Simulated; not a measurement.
Consider the following.

SrHfO₃:
Space group Pm-3m (No. 221); a = b = c = 4.1058 Å, α = β = γ = 90.00°

| atom | site | symmetry | x | y | z |
|---|---|---|---|---|---|
| Sr | 1b | m-3m | 0.5000 | 0.5000 | 0.5000 |
| Hf | 1a | m-3m | 0.0000 | 0.0000 | 0.0000 |
| O | 3d | 4/mm.m | 0.0000 | 0.0000 | 0.5000 |

This is the PBEsol-relaxed structure.

Problem. All from the unnamed program at the PBEsol level (PAW), unless another level is named. Estimate the Bader charges.

Solution. Sr +1.59, Hf +2.56, O -1.38 e.

Problem. Predict the Born charges (a third of the trace).

Solution. Sr +2.59, Hf +5.76, O -2.78 e.

Problem. Give the electronic dielectric constant ε∞ (DFPT).

Solution. 4.47.

The first step of the workflow began from a Materials Project structure, measured or hypothetical; the Crystallography Open Database files this formula in space group No. 221, but the cells were not matched. Its standing as an ambient phase is unchecked. Symmetry was held in the PBEsol relaxation; whether a distortion lowers the energy is not shown. No spin polarisation was allowed. Spin–orbit coupling is left out wherever it is not named.

Potentials: the later of the program's two PAW sets.
